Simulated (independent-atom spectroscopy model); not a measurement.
Simulated ion backscattering from a thin film (Rutherford cross sections with L'Ecuyer screening, mean atomic weights, no energy loss or resonances); ideal resolution, and atoms about as light as the ion give no peak. Conditions: 2 MeV ⁴He ions, scattering angle 170°.

Q: Which composition gives this spectrum?

| energy (keV) | relative intensity |
| --- | --- |
| 1841 | 100.0 |
| 1875 | 77.3 |

In this model the signal per atom, relative to the largest, is 0.647 for the peak at 1841, 1.00 for the peak at 1875.

A. Cm₃Ir
B. CmIr₂
C. Cm₂Ir
D. Cm₂Ir₃

A: B. Assignments: 1841 Ir, 1875 Cm. Intensity over signal per atom gives Ir 100.0/0.647 ≈ 150, Cm 77.3/1.00 ≈ 77, in the ratio 2 : 1.
